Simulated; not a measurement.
Here is the system:

GaAsO4:
```xyz
18
Lattice="4.9985 0.0000 0.0000 -2.4992 4.3288 0.0000 0.0000 0.0000 11.4400" Properties=species:S:1:pos:R:3 pbc="T T T"
Ga     2.2546     0.0000     3.8133
Ga    -1.1273     1.9525     7.6267
Ga     1.3720     2.3763     0.0000
As     2.2449     0.0000     9.5333
As    -1.1225     1.9442     1.9067
As     1.3768     2.3847     5.7200
O      0.4857     1.7185     1.4676
O      0.7681     3.8902     5.2809
O     -1.2538     3.0489     9.0943
O      1.2454     1.2799     9.9724
O      2.9849     2.6103     6.1591
O      3.2674     0.4386     2.3457
O      1.1938     1.3747     4.3828
O      3.2111     0.3465     8.1961
O      3.0929     2.6076     0.5695
O      0.5936     1.7212     7.0572
O     -1.3055     2.9541     3.2439
O      0.7118     3.9823    10.8706
```

This is the r²SCAN-relaxed structure.

All from the unnamed program at the r²SCAN level (PAW), unless another level is named. Estimate the smallest direct gap on the standard path.

4.20 eV.

Predict the band gap.

4.13 eV (indirect).

Predict the valence-band maximum.

at M.

And the conduction-band minimum?

at Γ.

Space group P3_121. The first step of the workflow began from a Materials Project structure, measured or hypothetical; the Crystallography Open Database files this formula in space group No. 152, but the cells were not matched. Whether it is the stable phase at ambient conditions was not checked. The r²SCAN relaxation kept the symmetry of its start; its stability against distortions is not shown here. Spin–orbit coupling is left out wherever it is not named.

Potentials: the later of the program's two PAW sets.
